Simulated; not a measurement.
NbSnS:
```
CELL_PARAMETERS angstrom
      3.87278     0.00000     0.00000
      0.00000     3.87278     0.00000
      0.00000     0.00000     7.72878
ATOMIC_POSITIONS crystal
  Nb 0.00000 0.50000 0.71029
  Nb 0.50000 0.00000 0.28971
  Sn 0.00000 0.00000 0.00000
  Sn 0.50000 0.50000 0.00000
  S  0.50000 0.00000 0.62176
  S  0.00000 0.50000 0.37824
```
The run is spin-polarised and weakly ferromagnetic: the two Nb moments are parallel, and the cell's total moment is 0.38 μB.

Relaxed with r²SCAN. Special points in fractions of this cell's reciprocal vectors: Γ (0.000, 0.000, 0.000); X (0.000, 0.500, 0.000); M (0.500, 0.500, 0.000); Z (0.000, 0.000, 0.500); R (0.000, 0.500, 0.500); A (0.500, 0.500, 0.500).

List the band energies nearest the Fermi level at these points for r²SCAN (plane waves, PAW).

In eV from the Fermi level; about four levels below and three above (degenerate sets whole), none deeper than 8.9 eV; points with the same levels are listed once.

```tsv
k	below	above
Γ ↑	-0.37 -0.37 -0.29 -0.03	0.12 0.44 1.22
X ↑	-1.43 -1.43 -0.27 -0.27	1.11 1.11 1.66 1.66
M ↑	-4.20 -4.20 -2.45 -2.45	0.62 0.62 1.27 1.27
Z ↑	-0.29 -0.13 -0.13 -0.02	0.55 0.89 1.14
R ↑	-2.49 -2.49 -1.08 -1.08	0.02 0.02 1.19 1.19
A ↑	-3.56 -3.56 -3.19 -3.19	0.62 0.62 0.79 0.79
Γ ↓	-1.12 -0.25 -0.22 -0.22	0.00 0.21 0.55
X ↓	-1.34 -1.34 -0.02 -0.02	1.31 1.31 1.74 1.74
M ↓	-4.18 -4.18 -2.38 -2.38	1.08 1.08 1.42 1.42
Z ↓	-2.40 -2.40 -0.26 -0.01 -0.01	0.01 0.68 1.07
R ↓	-2.44 -2.44 -0.98 -0.98	0.35 0.35 1.21 1.21
A ↓	-3.54 -3.54 -3.14 -3.14	0.88 0.88 1.09 1.09
```

Space group P4/nmm. The start of the workflow was typed in or built on a structure type; neither database checked (COD, Materials Project) lists it. Its standing as an ambient phase is unchecked. The r²SCAN relaxation kept the symmetry of its start; whether a distortion lowers the energy is not shown. Magnetic state: ferromagnetic, chosen from 2 collinear starts compared on coarse meshes (ties went to the first, and starts can fall back to one state), not a proven ground state. Other orbital occupations within this spin state were not tried. No Hubbard U is applied. Scalar-relativistic: spin–orbit coupling is off unless named, which matters more the heavier the elements.

Potentials: the later of the program's two PAW sets.
